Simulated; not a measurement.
CaF2:
```
CELL_PARAMETERS angstrom
      0.00000     2.71015     2.71015
      2.71015     0.00000     2.71015
      2.71015     2.71015     0.00000
ATOMIC_POSITIONS crystal
  Ca 0.00000 0.00000 0.00000
  F  0.75000 0.75000 0.75000
  F  0.25000 0.25000 0.25000
```

Relaxed with PBEsol.

Problem. Decompose the optical modes at the zone centre into irreducible representations, and say which are infrared and Raman allowed.

Solution. Point group m-3m: Γ_opt = T1u + T2g. Infrared: T1u. Raman: T2g.

Problem. Assign frequencies (DFPT, DFT-PBEsol with PAW potentials; without the LO–TO term).

Solution. T1u 249, T2g 319 cm⁻¹.

Space group Fm-3m (fluorite). The PBEsol relaxation kept the symmetry of its start; phonons on a q-mesh show no instability.

Potentials: the earlier of the program's two PAW sets. The files were generated under PBE; for other functionals the program regenerates the frozen cores, and for LDA and PBEsol the local potential too.
